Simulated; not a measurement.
Input file of a DFT run on PaH with the program:

```yaml
crystal:
  lattice:
    - [0.0, 2.4418282299, 2.4418282299]
    - [2.4418282299, 0.0, 2.4418282299]
    - [2.4418282299, 2.4418282299, 0.0]
  atoms:
    - { symbol: Pa, position: [0.5, 0.5, 0.5], spin: 0.05 }
    - { symbol: H, position: [0.0, 0.0, 0.0] }
basis:
  ecutwfc: 420
  ecutrho_ratio: 4
kpoints:
  mp_grid: { grid: [6, 6, 6] }
hamiltonian:
  xc: pbesol
scf:
  occupations: { method: gaussian, width: 0.05 }
output:
  forces: true
  stress: true
  eigenvalues: true
  populations: true
magnetization:
  spin_polarized: true
```

Launched as:
```sh
dft run input.yaml --threads 4 --pin off --max-ram 4096MiB --backend cpu --events-out ev --progress --plain --runs-dir out
```

The start was a prototype's sites filled with these elements, not a measured cell.

What the program printed, in part:

```
band count auto-derived: 17 (N_el = 14.0; filled up to band 7; 12 by the electrons, moments and atoms)
Pseudopotentials: kind: paw
Pseudopotential: Pa, paw, valence charge 13, recommended cutoff 420 eV (normal), Pa.paw
Pseudopotential: H, paw, valence charge 1, recommended cutoff 420 eV (normal), H.paw
Crystal: 2 atoms, lattice volume = 29.119 Å³
Basis set: ecut = 420 eV, 537 PW (Γ), exchange–correlation on 48×48×48 points (8 copies of the dense FFT grid, shifted against one another)
Bands: 17, of which v1, the nominal top of the filled ones, is band 7 counted from 1 (6 counted from 0)
Symmetry: 48 space group operations
Space group: Fm-3m (ITA 225), of the structure as read, at distance tolerance 3.1e-5 Å
Magnetic group: BNS 225.116 (UNI 1618), of the structure as read, at distance tolerance 3.1e-5 Å
k-points: 16 of 216
Initial density: superposition of atomic densities (chi_scale 0.1, normalization cell)
Starting moments: Σ|m| = 0.05 μB on 1 of 2 sites
Initial wavefunctions: pseudopotential atomic-orbital guess
Functional: x = pbesol(κ = 0.804, μ = 0.12346), c = pbesol(β = 0.046)
```

SCF trace (energy estimate counted from the last row):
```
iteration  ΔE (eV)  density residual (eV)  M (μB)
        1   -0.507                 1.18e0   0.435
        2   -0.086                2.02e-1   0.426
        3    0.039                4.20e-3   0.358
        4    0.018                1.30e-3   0.215
        5    0.005                8.82e-4   0.120
        6  7.5e-04                7.81e-5   0.065
        7  1.2e-04                1.58e-5   0.039
        8  2.9e-05                5.32e-6   0.013
        9  3.6e-05                8.74e-6  -0.002
       10  3.0e-06                6.78e-7   0.002
       11  1.0e-06                1.40e-7   0.004
       12  1.0e-06                6.96e-9   0.001
       13    0.000               9.29e-10   0.000
       14    0.000               4.96e-11   0.000
```

```
SCF 1 converged in 14 iterations: F = -13482.678241 eV  dr2 = 4.96e-11
SCF converged after 14 iterations
Magnetization: 0.0000 μB (7.0000 up, 7.0000 down)
Absolute magnetization: 0.0000 μB (∫|ρ↑−ρ↓|, with the PAW one-centre terms)
Per-site moments (μB) at R_I (Å): [(0.00001, 1.00725), (0.00000, 1.00725)]
Free energy (F): -13482.678241 eV
E sigma→0 (E₀):  -13482.675947 eV
Entropy (-TS):   -0.004588 eV (-2.294 meV/atom)
Fermi energy:    18.069447 eV
--- Per-component energies (eV) ---
  E_band       = 39.696307
  E_kinetic    = 262.790233
  E_local      = -326.848835  (includes V_loc(G=0)·N_el)
  E_nonlocal   = 196.161827
  E_hartree    = 101.555161
  E_xc         = -242.655488
  E_vxc        = -190.127347  (∫ρ·V_xc dr)
  E_paw        = -12282.978371  (= ΣΔE_a)
  E_vpaw       = -105.388943  (= ΣTr[D̂ρ^β])
  E_aug_tail   = -0.001090  (compensation charges beyond the density's cutoff)
  E_ewald      = -1190.854852
  E_core_change = 0.157762  (= ΣΔE_core)
  E_smearing   = -0.004588  (= −TS)
--- Forces (eV/Å), atoms counted from 1 ---
  atom   1  Pa     0.00000000     0.00000000     0.00000000
  atom   2  H      0.00000000     0.00000000     0.00000000
--- Stress (GPa, compression-positive) ---
       -2.869801       0.000000       0.000000
        0.000000      -2.869801       0.000000
        0.000000       0.000000      -2.869801
  P = ⅓ Tr σ = -2.8698 GPa (-28.698 kbar)
--- Löwdin populations: 2 sites ---
  site symbol       q [e]    m [muB]
     0     Pa     13.0597     0.0000
     1      H      0.9190     0.0000
```

In short (PBEsol): pressure -2.9 GPa, gap on the mesh zero (metallic), no spin moment left.

No spin–orbit coupling, a notable omission for heavy elements. The starting moments died out; a magnetic state reached from other starts isn't excluded. The k-mesh is coarse, so small energy differences aren't converged.

Time and hardware: of two timed runs behind this (inputs of 2 atoms), the shorter needed 1.3 s of wall time and the longer 1.9 s, on 4 threads (processor not recorded). Among them: PBEsol single point, 1.3 s. The program was a development build.
